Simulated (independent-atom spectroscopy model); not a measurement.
Simulated without chemical shifts from Dirac-Slater cross sections, dipole angular factors and TPP-2M paths; analyser transmission is flat. The TPP-2M gap parameter is set to 0, which shortens the paths if the solid is an insulator. At this photon energy non-dipole terms are ignored and TPP-2M is extrapolated. Listed are full shells bound by more than 14 eV, with kinetic energy above 150 eV and area above 1 % of the strongest (a doublet is listed only if both partners pass the cuts on binding and kinetic energy, and then whole if its stronger partner passes 1 %); Auger lines and the 2s levels of N, O and F are left out, and shallow levels are bands in real solids. Conditions: photon energy 2984.3 eV, 90° between source and analyser; density 5.692 g/cm³.

Q: Which composition gives this spectrum?

```
binding energy (eV)  relative intensity
               20.1                 3.2
               21.6                 1.7
               23.8                 7.9
               26.9                 5.9
               38.9                 2.7
               92.6                 8.4
              119.0                 3.9
              134.2                 7.6
              136.0                 5.3
              157.0                24.0
              159.3                 3.6
              162.3                19.2
              270.0                25.8
              280.3                13.7
              358.7                16.4
              440.1                55.2
              464.0                39.3
              678.8                34.9
              805.2                14.4
              939.0                11.5
             1940.0               100.0
             2007.0                50.3
             2216.0                32.6
             2580.0                78.6
             2688.0                43.1
```

In this model the signal per atom, relative to the largest, is 0.764 for the peak at 1940.0, 1.00 for the peak at 2580.0.

A. Sr₅Bi₃
B. Sr₂Bi₃
C. SrBi₃
D. Sr₁₀Bi₃

A: A. Assignments: 20.1 Sr 4p3/2, 21.6 Sr 4p1/2, 23.8 Bi 5d5/2, 26.9 Bi 5d3/2, 38.9 Sr 4s, 92.6 Bi 5p3/2, 119.0 Bi 5p1/2, 134.2 Sr 3d5/2, 136.0 Sr 3d3/2, 157.0 Bi 4f7/2, 159.3 Bi 5s, 162.3 Bi 4f5/2, 270.0 Sr 3p3/2, 280.3 Sr 3p1/2, 358.7 Sr 3s, 440.1 Bi 4d5/2, 464.0 Bi 4d3/2, 678.8 Bi 4p3/2, 805.2 Bi 4p1/2, 939.0 Bi 4s, 1940.0 Sr 2p3/2, 2007.0 Sr 2p1/2, 2216.0 Sr 2s, 2580.0 Bi 3d5/2, 2688.0 Bi 3d3/2. Intensity over signal per atom gives Sr 100.0/0.764 ≈ 130, Bi 78.6/1.00 ≈ 79, in the ratio 5 : 3.
